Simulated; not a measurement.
Relaxed-ion elastic tensor of PtS in space group P4_2/mmc (No. 131; Pt on 2c, S on 2e) in GPa (Voigt order), LDA in a plane-wave PAW code; density 10.51 g/cm³, 17.95 Å³ per atom.

```csv
,1,2,3,4,5,6
1,222,71.5,150,0.0,0.0,0.0
2,71.5,222,150,0.0,0.0,0.0
3,150,150,346,0.0,0.0,0.0
4,0.0,0.0,0.0,29.6,0.0,0.0
5,0.0,0.0,0.0,0.0,29.6,0.0
6,0.0,0.0,0.0,0.0,0.0,12.1
```

Problem. Is the crystal mechanically stable?

Solution. Yes: the smallest eigenvalue of C is 12.1 GPa.

Problem. Work out the Voigt, Reuss and Hill averages.

Solution. K_V = 170, K_R = 147, K_H = 159; G_V = 42.2, G_R = 27.6, G_H = 34.9 GPa.

Problem. Give Young's modulus, Poisson's ratio, Pugh's ratio and the universal anisotropy index.

Solution. E = 9KG/(3K + G) = 97.6 GPa; ν = 0.40; K/G = 4.54 (ductile by the Pugh limit of 1.75); A_U = 5G_V/G_R + K_V/K_R − 6 = 2.82.

Problem. Estimate the sound speeds and the Debye temperature.

Solution. v_l = √((K + 4G/3)/ρ) = 4420 m/s, v_t = √(G/ρ) = 1820 m/s, mean 2060 m/s; Θ = (h/k)(3n/4πV)^(1/3) v_m = 235 K.

Problem. Solve the Christoffel equation for the three sound speeds along x, y, z.

Solution. Eigenvalues of C_ijkl n_j n_l equal ρv². In km/s, slowest first: x 1.07, 1.68, 4.60; y 1.07, 1.68, 4.60; z 1.68, 1.68, 5.74.

Problem. How much does each axis shrink under pressure?

Solution. Linear compressibilities β_i = Σ_j S_ij (j = 1 to 3): x 3.5, y 3.5, z -0.10 per TPa.

The workflow started from a Materials Project entry (that database holds measured and hypothetical structures alike); the Crystallography Open Database files this formula in space group No. 131, but the cells were not matched. Its standing as an ambient phase is unchecked. The cell was relaxed with LDA under the symmetry of its start; its stability against distortions is not shown here. The run is not spin-polarised. Scalar-relativistic: spin–orbit coupling is off unless named, which matters more the heavier the elements.

Potentials: the later of the program's two PAW sets.
